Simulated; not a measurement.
LuPO$_{4}$:
```cif
data_Lu4O16P4
_chemical_formula_sum 'Lu4 P4 O16'
_space_group_name_H-M_alt 'I41/amd :1'
_space_group_IT_number 141
_space_group_name_Hall 'I 4bw 2bw -1bw'
_cell_length_a 6.79641
_cell_length_b 6.79641
_cell_length_c 5.95468
_cell_angle_alpha 90.000
_cell_angle_beta 90.000
_cell_angle_gamma 90.000
loop_
_atom_site_label
_atom_site_type_symbol
_atom_site_symmetry_multiplicity
_atom_site_Wyckoff_symbol
_atom_site_fract_x
_atom_site_fract_y
_atom_site_fract_z
_atom_site_occupancy
Lu1 Lu 4 a 0.00000 0.00000 0.00000 1
P1 P 4 b 0.00000 0.00000 0.50000 1
O1 O 16 h 0.32337 0.00000 0.08795 1
```
(The calculation used a cell of 12 atoms; values per cell refer to that cell.)

Relaxed at zero pressure with plane-wave PAW r²SCAN.

Question: The volume is lowered by 6 % and shape and atoms relax at that volume. What pressure results, and how do the axes share the change?

Answer: 11.6 GPa; a -2.4 %, b -2.4 %, c -1.3 %; the energy rises by 23 meV/atom.

Question: The gap sampled on the k-mesh is 6.87 eV before. And after?

Answer: 7.36 eV.

Question: Give the new structure.

Answer: 
Space group I4₁/amd, origin choice 1 (No. 141); a = 6.632 Å, b = 6.632 Å, c = 5.879 Å, α = 90.00°, β = 90.00°, γ = 90.00°

```csv
atom,site,symmetry,x,y,z
Lu,4a,-4m2,0.0000,0.0000,0.0000
P,4b,-4m2,0.0000,0.0000,0.5000
O,16h,.m.,0.3203,0.0000,0.0879
```

The phase is kept; no other phase was compared at this pressure.

Space group I4_1/amd. The workflow started from an entry of the Crystallography Open Database (COD, 298 K). Whether it is the stable phase at ambient conditions was not checked. The r²SCAN relaxation kept the symmetry of its start; its stability against distortions is not shown here. Spin–orbit coupling is left out wherever it is not named.

Potentials: the later of the program's two PAW sets.
